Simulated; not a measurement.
PaGa in the CsCl-type structure

The computed numbers are results of PBE+U (U_eff = 3 eV on Pa 5f), scalar-relativistic (collinear spin) in a plane-wave PAW code at 420 eV, 8×8×8 k-mesh, Gaussian smearing of 0.05 eV. The datasets are the program's generated set soft_2.

```yaml
crystal:
  lattice:
    - [3.63783, 0.00000, 0.00000]
    - [0.00000, 3.63783, 0.00000]
    - [0.00000, 0.00000, 3.63783]
  atoms:
    - { symbol: Pa, position: [0.00000, 0.00000, 0.00000] }
    - { symbol: Ga, position: [0.50000, 0.50000, 0.50000] }
```

The cell came from substitution into a structure type; no database entry of this phase was matched, which doesn't show that none exists.

Magnetic state: ferromagnetic, site spin moments Pa 1.17; Ga 0.09 μB.

Task: Which orbitals carry the states at the Fermi level, and how many states are there?

Result: Within 0.1 eV of it: Pa 6d 55 %, Pa 5f 21 %, Ga 4p 16 % (shares among the projected shells; no valence p shell of Pa is among them). The density of states at the Fermi level is about 2.2 states/eV per cell, averaged over 0.3 eV.

Density of states (tetrahedra, averaged over 0.3 eV; states/eV per cell of 2 atoms; energy in eV from the Fermi level; projections on Löwdin-orthogonalised atomic orbitals, summed over sites):

```csv
E,total,Pa 5f up,Pa 5f down,Pa 6d up,Pa 6d down,Ga 4p
-6.70,0.5,0.0,0.0,0.1,0.0,0.0
-6.40,1.5,0.0,0.0,0.4,0.1,0.1
-6.10,2.1,0.0,0.0,0.4,0.4,0.1
-5.80,1.1,0.0,0.0,0.1,0.3,0.0
-5.50,0.2,0.0,0.0,0.0,0.1,0.0
-5.20,0.1,0.0,0.0,0.0,0.0,0.0
-4.90,0.0,0.0,0.0,0.0,0.0,0.0
-4.60,0.0,0.0,0.0,0.0,0.0,0.0
-4.30,0.1,0.0,0.0,0.0,0.0,0.0
-4.00,0.1,0.0,0.0,0.0,0.0,0.0
-3.70,0.3,0.0,0.0,0.1,0.0,0.1
-3.40,0.5,0.0,0.0,0.2,0.1,0.2
-3.10,0.9,0.0,0.0,0.3,0.1,0.3
-2.80,1.5,0.1,0.0,0.5,0.2,0.5
-2.50,1.9,0.1,0.0,0.4,0.4,0.6
-2.20,1.8,0.3,0.0,0.3,0.4,0.6
-1.90,2.0,0.8,0.0,0.4,0.3,0.4
-1.60,2.5,1.2,0.0,0.5,0.3,0.4
-1.30,2.1,0.7,0.0,0.6,0.4,0.4
-1.00,1.7,0.1,0.1,0.5,0.5,0.5
-0.70,1.3,0.0,0.1,0.1,0.6,0.4
-0.40,1.2,0.2,0.0,0.6,0.1,0.2
-0.10,2.2,0.3,0.1,1.0,0.3,0.3
0.20,2.5,0.3,0.3,0.4,0.9,0.4
0.50,2.8,0.8,0.2,0.5,0.7,0.4
0.80,3.8,1.9,0.3,0.4,0.5,0.5
1.10,4.8,2.8,0.8,0.2,0.5,0.4
1.40,5.1,2.9,1.2,0.3,0.3,0.2
1.70,8.1,3.0,4.0,0.4,0.3,0.2
2.00,11.0,5.5,4.3,0.4,0.2,0.4
2.30,6.5,1.0,4.5,0.4,0.2,0.3
2.60,4.5,0.3,3.2,0.4,0.3,0.2
2.90,3.9,0.3,1.8,0.8,0.6,0.2
```

With a Hubbard U or exact exchange the result depends on the state in which the open shell ends, and a lower one can't be excluded. No spin–orbit coupling, a notable omission for heavy elements. Site moments are of spin, integrated over atomic spheres. Outside insulating oxides and halides a U of this size tends to overlocalise the f electrons and swell the cell by several per cent or more; the magnetism that it makes in a metal isn't a prediction either. The moments were started parallel, and the real magnetic order may be another.

Timing: the run behind this (2 atoms in its input, 2 SCF iterations) took 13 s of wall time on 2 threads (processor not recorded). The program was a development build.
